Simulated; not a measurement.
Input file for the program:

Input:
```yaml
crystal:
  lattice:
    - [4.2268118734, 0.0, 0.0]
    - [0.0, 4.2268118734, 0.0]
    - [0.0, 0.0, 4.2268118734]
  atoms:
    - { symbol: Ba, position: [0.0, 0.0, 0.0] }
    - { symbol: Zr, position: [0.5, 0.5, 0.5] }
    - { symbol: O, position: [0.5, 0.0, 0.5] }
    - { symbol: O, position: [0.0, 0.5, 0.5] }
    - { symbol: O, position: [0.5, 0.5, 0.0] }
kpoints:
  mp_grid: { grid: [7, 7, 7] }
basis: { xc_grid: 2 }
hamiltonian:
  xc: pbe
  pseudopotentials: { kind: paw }
scf:
  occupations: { method: gaussian, width: 0.01 }
relax:
  f_tol: 0.01
  max_steps: 60
  cell: { stress_tol: 0.015 }
output: { eigenvalues: true }
```

Output (shortened):

```
Pseudopotential: Ba, paw, valence charge 10
Pseudopotential: Zr, paw, valence charge 12
Pseudopotential: O, paw, valence charge 6
Functional definition: PBE
Crystal: 5 atoms, lattice volume = 75.516 Å³
Basis set: ecut = 420 eV, 1419 PW (Γ), exchange–correlation on 60×60×60 points (8 copies of the dense FFT grid, shifted against one another)
Bands: 25, of which v1, the nominal top of the filled ones, is band 20 counted from 1 (19 counted from 0)
Symmetry: 48 space group operations
Space group: Pm-3m (ITA 221), of the structure as read, at distance tolerance 4.2e-5 Å
k-points: 20 of 343
SCF iter   1: F=—  HF=-11844.694694 eV  |F-HF|=—  |Δ(HF+E_count)|=         —  Δρ=7.74e-4  dr2=1.83e-4  ethr=1.77e-3  ⟨swp⟩=7.0  Hψ=2618  notcnv=0
preconditioner: auto → Resta (q_TF=auto, 2.454 Å⁻¹)
SCF iter   2: F=—  HF=-11844.694664 eV  |F-HF|=—  |Δ(HF+E_count)|=   3.06e-5  Δρ=4.28e-4  dr2=6.76e-5  ethr=4.58e-7  ⟨swp⟩=2.9  Hψ=1215  notcnv=0  defer=20
SCF iter   3: F=—  HF=-11844.694737 eV  |F-HF|=—  |Δ(HF+E_count)|=   7.37e-5  Δρ=3.26e-4  dr2=5.80e-5  ethr=1.69e-7  ⟨swp⟩=2.0  Hψ=780  notcnv=0  defer=20
SCF iter   4: F=—  HF=-11844.694727 eV  |F-HF|=—  |Δ(HF+E_count)|=   1.01e-5  Δρ=8.61e-5  dr2=1.50e-6  ethr=1.45e-7  ⟨swp⟩=2.0  Hψ=732  notcnv=0  defer=20
iter 5 did not close the SCF: its close was put off for the readings that it lacked (scf_convergence_deferred on its scf_iter line)
SCF iter   5: F=-11844.694734 eV  HF=-11844.694734 eV  |F-HF|=1.66e-8  |Δ(HF+E_count)|=   6.23e-6  Δρ=8.54e-6  dr2=3.17e-8  ethr=3.76e-9  ⟨swp⟩=2.0  Hψ=865  notcnv=0  defer=20
SCF iter   6: F=-11844.694734 eV  HF=-11844.694734 eV  |F-HF|=7.28e-12  |Δ(HF+E_count)|=   2.87e-8  Δρ=1.76e-6  dr2=2.28e-9  ethr=7.93e-11  ⟨swp⟩=6.8  Hψ=2205  notcnv=0
SCF 1 converged in 6 iterations: F = -11844.694734 eV  dr2 = 2.28e-9
relax step   1: F+E_penalty+E_count = -11844.69473359 eV  Δ(F+E_penalty+E_count) = +0.000e0 eV  max|allowed force component| = 0.0 eV/Å  Δτ_max = 0.0000 Å  P = +0.043 GPa  Ω = 75.516 Å³  (6 SCF iters, dr2 threshold 1.00e-7 eV, accepted)
Crystal: 5 atoms, lattice volume = 75.548 Å³
iter 1 solved again at ethr=3.14e-9 eV; its pass at ethr=3.10e-3 eV (dr2=1.25e-6 eV) is discarded
SCF iter   1: F=—  HF=-11844.694673 eV  |F-HF|=—  |Δ(HF+E_count)|=         —  Δρ=4.45e-5  dr2=9.31e-7  ethr=3.14e-9  ⟨swp⟩=2.0  Hψ=3056  notcnv=0
preconditioner: auto → Resta (q_TF=auto, 2.454 Å⁻¹)
SCF iter   2: F=—  HF=-11844.694639 eV  |F-HF|=—  |Δ(HF+E_count)|=   3.47e-5  Δρ=1.66e-5  dr2=1.90e-7  ethr=2.33e-9  ⟨swp⟩=2.6  Hψ=918  notcnv=0
SCF iter   3: F=—  HF=-11844.694639 eV  |F-HF|=—  |Δ(HF+E_count)|=   2.47e-8  Δρ=8.86e-6  dr2=4.11e-8  ethr=4.75e-10  ⟨swp⟩=2.3  Hψ=739  notcnv=0
SCF iter   4: F=-11844.694639 eV  HF=-11844.694639 eV  |F-HF|=2.08e-9  |Δ(HF+E_count)|=   5.41e-9  Δρ=1.79e-6  dr2=1.69e-9  ethr=1.17e-11  ⟨swp⟩=3.9  Hψ=2155  notcnv=0
SCF 2 converged in 4 iterations: F = -11844.694639 eV  dr2 = 1.69e-9
relax step   2: F+E_penalty+E_count = -11844.69463855 eV  Δ(F+E_penalty+E_count) = +9.504e-5 eV  max|allowed force component| = 0.0 eV/Å  Δτ_max = 0.0000 Å  P = -0.023 GPa  Ω = 75.548 Å³  energy of the carried Pulay correction = -9.707e-5 eV  (4 SCF iters, …
Crystal: 5 atoms, lattice volume = 75.537 Å³
iter 1 solved again at ethr=3.47e-10 eV; its pass at ethr=3.10e-3 eV (dr2=1.39e-7 eV) is discarded
SCF iter   1: F=—  HF=-11844.694708 eV  |F-HF|=—  |Δ(HF+E_count)|=         —  Δρ=1.92e-5  dr2=1.17e-7  ethr=3.47e-10  ⟨swp⟩=2.0  Hψ=3054  notcnv=0
preconditioner: auto → Resta (q_TF=auto, 2.454 Å⁻¹)
SCF iter   2: F=—  HF=-11844.694673 eV  |F-HF|=—  |Δ(HF+E_count)|=   3.48e-5  Δρ=8.86e-6  dr2=1.85e-8  ethr=2.93e-10  ⟨swp⟩=3.1  Hψ=1155  notcnv=0
SCF iter   3: F=—  HF=-11844.694673 eV  |F-HF|=—  |Δ(HF+E_count)|=   4.70e-9  Δρ=4.84e-6  dr2=5.11e-9  ethr=4.62e-11  ⟨swp⟩=1.0  Hψ=500  notcnv=0
SCF iter   4: F=-11844.694673 eV  HF=-11844.694673 eV  |F-HF|=1.15e-10  |Δ(HF+E_count)|=   2.77e-9  Δρ=7.43e-7  dr2=1.13e-10  ethr=3.38e-12  ⟨swp⟩=3.7  Hψ=1995  notcnv=0
SCF 3 converged in 4 iterations: F = -11844.694673 eV  dr2 = 1.13e-10
relax step   3: F+E_penalty+E_count = -11844.69467330 eV  Δ(F+E_penalty+E_count) = -3.475e-5 eV  max|allowed force component| = 0.0 eV/Å  Δτ_max = 0.0000 Å  P = +0.000 GPa  Ω = 75.537 Å³  energy of the carried Pulay correction = -6.314e-5 eV  (4 SCF iters, …
Crystal: 5 atoms, lattice volume = 75.537 Å³
iter 1 solved again at ethr=2.82e-7 eV; its pass at ethr=3.10e-3 eV (dr2=1.13e-4 eV) is discarded
SCF iter   1: F=—  HF=-11844.694711 eV  |F-HF|=—  |Δ(HF+E_count)|=         —  Δρ=1.47e-5  dr2=3.88e-8  ethr=2.82e-7  ⟨swp⟩=3.0  Hψ=4004  notcnv=0
preconditioner: auto → Resta (q_TF=auto, 2.454 Å⁻¹)
SCF iter   2: F=—  HF=-11844.694673 eV  |F-HF|=—  |Δ(HF+E_count)|=   3.74e-5  Δρ=7.27e-6  dr2=1.22e-8  ethr=9.69e-11  ⟨swp⟩=3.0  Hψ=1273  notcnv=0
SCF iter   3: F=—  HF=-11844.694673 eV  |F-HF|=—  |Δ(HF+E_count)|=   4.09e-9  Δρ=5.06e-6  dr2=4.59e-9  ethr=3.04e-11  ⟨swp⟩=1.6  Hψ=527  notcnv=0
SCF iter   4: F=—  HF=-11844.694673 eV  |F-HF|=—  |Δ(HF+E_count)|=   1.90e-9  Δρ=3.94e-6  dr2=2.81e-9  ethr=1.15e-11  ⟨swp⟩=1.1  Hψ=502  notcnv=0
SCF iter   5: F=—  HF=-11844.694673 eV  |F-HF|=—  |Δ(HF+E_count)|=   2.85e-9  Δρ=5.89e-7  dr2=7.29e-11  ethr=7.03e-12  ⟨swp⟩=2.0  Hψ=862  notcnv=0
SCF iter   6: F=—  HF=-11844.694673 eV  |F-HF|=—  |Δ(HF+E_count)|=   1.13e-9  Δρ=2.53e-6  dr2=1.16e-9  ethr=1.00e-12  ⟨swp⟩=2.0  Hψ=867  notcnv=0
SCF iter   7: F=—  HF=-11844.694673 eV  |F-HF|=—  |Δ(HF+E_count)|=  7.77e-10  Δρ=1.48e-6  dr2=3.95e-10  ethr=1.00e-12  ⟨swp⟩=2.2  Hψ=725  notcnv=0
SCF iter   8: F=—  HF=-11844.694673 eV  |F-HF|=—  |Δ(HF+E_count)|=  2.75e-10  Δρ=8.52e-7  dr2=1.29e-10  ethr=1.00e-12  ⟨swp⟩=1.0  Hψ=500  notcnv=0
SCF iter  10: F=-11844.694673 eV  HF=-11844.694673 eV  |F-HF|=0.00e0  |Δ(HF+E_count)|=  2.73e-11  Δρ=5.98e-9  dr2=7.16e-15  ethr=1.00e-12  ⟨swp⟩=5.0  Hψ=2262  notcnv=0
SCF 4 converged in 10 iterations: F = -11844.694673 eV  dr2 = 7.16e-15
relax step   4: F+E_penalty+E_count = -11844.69467330 eV  Δ(F+E_penalty+E_count) = -1.455e-11 eV  max|allowed force component| = 0.0 eV/Å  Δτ_max = 0.0000 Å  P = +0.001 GPa  Ω = 75.537 Å³  stress off target by 1.38e-3 GPa  SCF on the basis re-selected at this …
basis re-selected at this cell: Δ(F+E_penalty+E_count) = -1.455e-11 eV, ΔP = +0.001 GPa vs the last step
the relaxation is at rest under the 48 symmetry operations that the run kept from its start: a minimum is not shown …
SCF converged after 10 iterations
Free energy (F): -11844.694673 eV
Harris-Foulkes:  -11844.694673 eV  (|F-HF|=0.00e0)
Internal energy: -11844.694673 eV  (E = F + TS)
E sigma→0 (E₀):  -11844.694673 eV
Fermi energy:    11.062324 eV
--- Per-component energies (eV) ---
  E_band       = -105.391639
  E_kinetic    = 1030.800048
  E_local      = -1968.988712  (includes V_loc(G=0)·N_el)
  E_nonlocal   = 275.796520
  E_hartree    = 696.143421
  E_xc         = -555.429708
  E_vxc        = -614.594027  (∫ρ·V_xc dr)
  E_paw        = -8652.101666  (= ΣΔE_a)
  E_vpaw       = -220.699702  (= ΣTr[D̂ρ^β])
  E_aug_tail   = 0.007392  (compensation charges beyond the density's cutoff)
  E_ewald      = -2670.921970
  E_smearing   =  0.000000  (= −TS)
  E_closure    =  0.000000  (closes the sum)
  Σ components = -11844.694673   (vs F -11844.694673, Δ=0.00e0)
  [band-id]    e_kinetic+e_local+e_nonlocal+2·e_hartree+e_vxc+e_vpaw+e_augmentation_tail = -105.391637   (vs E_band -105.391639, Δ=1.28e-6)
--- Forces (eV/Å), atoms counted from 1 ---
  atom   1  Ba     0.00000000     0.00000000     0.00000000
  atom   2  Zr     0.00000000     0.00000000     0.00000000
  atom   3  O      0.00000000     0.00000000     0.00000000
  atom   4  O      0.00000000     0.00000000     0.00000000
  atom   5  O      0.00000000     0.00000000     0.00000000
  max |Σ_I F_I| component: 0.0 eV/Å
--- Stress (GPa, compression-positive) ---
        0.001382       0.000000       0.000000
        0.000000       0.001382       0.000000
        0.000000       0.000000       0.001382
  P = ⅓ Tr σ = 0.0014 GPa (0.014 kbar)
--- Band table (eV; the first three rows and the last of 20) ---
  k-point 0: bands = ["-37.6423", "-15.7731", "-15.7731", "-15.7731", "-15.7606", "-6.7960", "-6.5044", "-6.5044", "-0.9000", "-0.9000", "-0.9000", "8.0328", "8.0328", "8.0328", "8.5382", "8.5382", "8.5382", "9.2745", "9.2745", "9.2745", "12.6788", "12.6788", …
  k-point 1: bands = ["-37.6418", "-15.8802", "-15.7719", "-15.7719", "-15.6855", "-6.7900", "-6.5007", "-6.3866", "-0.8879", "-0.8879", "-0.8670", "7.7154", "7.9750", "7.9750", "8.3610", "8.3610", "8.4059", "8.7834", "9.2051", "9.2051", "12.7368", "13.1132", …
  k-point 2: bands = ["-37.6407", "-16.0031", "-15.7693", "-15.7693", "-15.6317", "-6.8565", "-6.4922", "-6.0226", "-0.8603", "-0.8603", "-0.7934", "6.8151", "7.8247", "7.8247", "8.0358", "8.0358", "8.1343", "8.1403", "9.1012", "9.1012", "12.8789", "14.0727", …
  k-point 19: bands = ["-37.6348", "-15.9693", "-15.9678", "-15.9678", "-15.6492", "-5.7456", "-5.7064", "-5.7064", "-1.3062", "-1.3062", "-1.2450", "5.9785", "5.9785", "6.1570", "6.9019", "7.0328", "7.0328", "9.3833", "9.3833", "9.4458", "15.4233", …
--- Relaxed structure (3 steps of the walk, 3 accepted, 1 SCFs on fresh bases) ---
  F+E_penalty+E_count = -11844.69467330 eV   max|allowed force component| = 0.0 eV/Å   (the final SCF, on the basis selected at the relaxed cell)
  cell:  # Å, volume = 75.5370 Å³
    - [4.227205203688721, 0.0, 0.0]
    - [0.0, 4.227205203688721, 0.0]
    - [0.0, 0.0, 4.227205203688721]
  atoms:
    - { symbol: Ba, position: [0.0, 0.0, 0.0] }
    - { symbol: Zr, position: [0.49999999999999994, 0.49999999999999994, 0.49999999999999994] }
    - { symbol: O, position: [0.49999999999999994, 0.0, 0.49999999999999994] }
    - { symbol: O, position: [0.0, 0.49999999999999994, 0.49999999999999994] }
    - { symbol: O, position: [0.49999999999999994, 0.49999999999999994, -3.708056640620119e-40] }
```

Cost: around 11 core-seconds (rough) on shared cores.

Symmetry was held in the PBE relaxation. No spin polarisation was allowed. Spin–orbit coupling is left out wherever it is not named.

Potentials: the later of the program's two PAW sets.

The program is a plane-wave DFT code.
